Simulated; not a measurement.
The relaxed structure here is a generated cell of Nb: the first start was made by placing the elements on the sites of a structure type, and the end was not matched to a known phase here, so it may be hypothetical. Known forms of Nb include space group No. 229.

The end point of a relaxation of Nb. Space group R-3m (No. 166). Method: PBE (plane waves to 420 eV, PAW, scalar-relativistic).

```xyz
12
Lattice="2.7924 1.6122 9.6386 -2.7924 1.6122 9.6386 0.0000 -3.2244 9.6386" Properties=species:S:1:pos:R:3 pbc="T T T"
Nb    -1.3859     0.8001     6.1743
Nb     0.0000    -1.6003     6.1743
Nb     1.3859     0.8001     6.1743
Nb     1.3859    -0.8001    22.7415
Nb     0.0000     1.6003    22.7415
Nb    -1.3859    -0.8001    22.7415
Nb    -1.3806     0.7971    10.8118
Nb     0.0000    -1.5942    10.8118
Nb     1.3806     0.7971    10.8118
Nb     1.3806    -0.7971    18.1039
Nb     0.0000     1.5942    18.1039
Nb    -1.3806    -0.7971    18.1039
```

- Volume per atom = 21.70 Å³
- Band gap = zero (metallic)
- Density of states at the Fermi level = about 1.1 states/eV/atom (0.05 eV Fermi–Dirac broadening, 8×8×8 k-mesh)
- Shortest distances = Nb–Nb 2.71 Å
- k-mesh = 8×8×8

Band energies at high-symmetry points (eV from the Fermi level; labels of this space group; no spin-orbit coupling), from −5 eV up to 1.3 eV:

```
point                                                                                                                                                                                                                                            energies
-----  --------------------------------------------------------------------------------------------------------------------------------------------------------------------------------------------------------------------------------------------------
Γ                                                                  -4.36 -4.17 -3.70 -3.57 -3.53 -3.03 -2.63 -2.63 -2.59 -2.59 -2.50 -2.50 -2.47 -2.32 -2.27 -1.82 -1.82 -1.45 -1.45 -1.42 -1.42 -1.37 -0.88 -0.81 -0.71 -0.71 -0.50 -0.50 0.25 0.25 0.37
T                                                     -5.00 -4.92 -4.03 -3.66 -3.63 -3.32 -3.09 -2.97 -2.77 -2.38 -2.38 -2.37 -2.37 -2.27 -2.27 -2.18 -2.17 -2.17 -1.98 -1.98 -1.75 -1.75 -1.06 -1.02 -1.02 -0.36 0.06 0.06 0.64 0.71 0.80 1.12 1.15 1.15
H2          -3.23 -3.12 -2.86 -2.77 -2.76 -2.68 -2.67 -2.15 -2.11 -2.06 -1.83 -1.73 -1.70 -1.65 -1.47 -1.44 -1.34 -1.28 -1.28 -1.08 -1.03 -0.99 -0.99 -0.94 -0.78 -0.71 -0.70 -0.52 -0.40 -0.39 -0.18 -0.11 -0.06 0.15 0.29 0.58 0.61 0.76 0.80 1.03 1.28
H0          -3.23 -3.12 -2.86 -2.77 -2.76 -2.68 -2.67 -2.15 -2.11 -2.06 -1.83 -1.73 -1.70 -1.65 -1.47 -1.44 -1.34 -1.28 -1.28 -1.08 -1.03 -0.99 -0.99 -0.94 -0.78 -0.71 -0.70 -0.52 -0.40 -0.39 -0.18 -0.11 -0.06 0.15 0.29 0.58 0.61 0.76 0.80 1.03 1.28
L                  -3.87 -3.33 -3.25 -3.20 -2.86 -2.64 -2.42 -2.37 -2.08 -1.98 -1.96 -1.85 -1.72 -1.64 -1.61 -1.55 -1.49 -1.30 -1.25 -1.10 -0.99 -0.89 -0.86 -0.67 -0.64 -0.59 -0.41 -0.41 -0.33 -0.24 -0.18 0.04 0.20 0.34 0.45 0.69 0.69 1.06 1.14 1.21
S0     -3.24 -3.07 -2.80 -2.76 -2.75 -2.74 -2.67 -2.14 -2.09 -2.07 -1.77 -1.74 -1.70 -1.70 -1.48 -1.47 -1.28 -1.26 -1.24 -1.06 -1.06 -1.00 -0.94 -0.93 -0.86 -0.75 -0.65 -0.53 -0.47 -0.28 -0.22 -0.17 -0.05 0.13 0.23 0.55 0.63 0.79 0.94 0.96 1.22 1.24
S2     -3.24 -3.07 -2.80 -2.76 -2.75 -2.74 -2.67 -2.14 -2.09 -2.07 -1.77 -1.74 -1.70 -1.70 -1.48 -1.47 -1.28 -1.26 -1.24 -1.06 -1.06 -1.00 -0.94 -0.93 -0.86 -0.75 -0.65 -0.53 -0.47 -0.28 -0.22 -0.17 -0.05 0.13 0.23 0.55 0.63 0.79 0.94 0.96 1.22 1.24
F                      -3.66 -3.64 -3.18 -3.12 -2.92 -2.58 -2.51 -2.22 -2.19 -2.05 -1.97 -1.81 -1.73 -1.64 -1.60 -1.51 -1.43 -1.30 -1.19 -1.16 -1.14 -0.97 -0.81 -0.75 -0.59 -0.46 -0.45 -0.40 -0.37 -0.08 -0.08 -0.03 0.10 0.34 0.43 0.45 0.57 0.95 1.14
```

No spin polarisation in the result.

The run could not lose the symmetry of its start, so the end can be a saddle point.
